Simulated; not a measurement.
Consider the following.

Starting cell, MoP (WC type, space group P-6m2):

```
CELL_PARAMETERS angstrom
      3.23497     0.00000     0.00000
     -1.61748     2.80157     0.00000
      0.00000     0.00000     3.18157
ATOMIC_POSITIONS crystal
  Mo 0.00000 0.00000 0.00000
  P  0.66667 0.33333 0.50000
```

In this cell atom 1 (Mo, nearest neighbour P at 2.453 Å; its periodic images, 3.2 Å or more away, move with it) is moved by s along Cartesian [111], unit vector (0.577, 0.577, 0.577); all other atoms and the cell stay fixed.

These are r2SCAN (plane waves to 500 eV, PAW, scalar-relativistic) values and carry that method's errors. k mesh 13×13×12 (Γ-centred), Fermi-Dirac smearing 0.05 eV. Energies are smeared free energies. Left out: 3 of 11 points, with atoms too close for the PAW data. With partly filled bands, energies and forces of such displacements shift with the k mesh and the smearing. MoP is run without spin polarisation. MoP was relaxed with its symmetry unable to fall. ΔE is measured from the undisplaced structure.

The scan covers s from -0.592 to 0.444 Å in 8 points.

Problem. Is the energy the same for displacements of ±0.444 Å, and if not, which side lies higher?

Solution. Not even: the positive side lies higher at ±0.444 Å. With its periodic images moving along, the atom's site symmetry in this cell is -6m2.

Problem. What is the energy change at s = 0.444 Å?

Solution. 1649 meV/cell.

Problem. What is the force constant k = d²E/ds² of this move at s = 0?

Solution. 14.1 eV/Å².

(For displaced atoms, the force is minus the slope of the energy, and its curvature is a force constant, which sets phonon frequencies.)
